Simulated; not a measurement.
A geometry of MgB₂ away from equilibrium: step 3 of the relaxation of a relaxed MgB2 cell displaced along its unstable phonon at q = Γ (248i cm⁻¹), largest move 0.15 Å. Calculation: PBE (plane waves to 420 eV, PAW, scalar-relativistic). Γ-centred k-mesh 12×12×4 on the run's cell (coarser than for final values), Fermi–Dirac smearing 0.05 eV. The plane waves were selected for a different cell earlier on the path.

```yaml
crystal:
  lattice:
    - [3.09486, 0.00000, 0.00000]
    - [-1.54743, 2.73143, -0.06281]
    - [0.00000, -0.18863, 7.86369]
  atoms:
    - { symbol: B, position: [0.27306, 0.54612, 0.11106] }
    - { symbol: B, position: [0.60235, 0.20471, 0.11210] }
    - { symbol: B, position: [0.72694, 0.45388, 0.88894] }
    - { symbol: B, position: [0.39765, 0.79529, 0.88790] }
    - { symbol: Mg, position: [0.95697, 0.91393, 0.31369] }
    - { symbol: Mg, position: [0.04303, 0.08607, 0.68631] }
```

Problem. Give the Cartesian forces on all atoms (eV/Å).

Solution. 
```tsv
atom	Fx	Fy	Fz
B1	0.00	0.34	-0.78
B2	0.00	-0.45	-0.97
B3	0.00	-0.34	0.78
B4	0.00	0.45	0.97
Mg5	0.00	-0.07	0.25
Mg6	0.00	0.07	-0.25
```

The path ends in C2/m (No. 12). No spin polarisation in the result.

The run could not lose the symmetry of its start: the end is stationary, and may be a saddle point rather than a minimum.

Of the parent cell (P6/mmm (No. 191)): The first start was generated by placing the elements on the sites of a structure type. A measured structure of MgB2 has the same space group, P6/mmm (No. 191); the sites were not compared with it.

The end of the path is a generated cell of MgB2: the first start was made by placing the elements on the sites of a structure type, and the end was not matched to a known phase here, so it may be hypothetical. Known forms of MgB2 include space group No. 191.
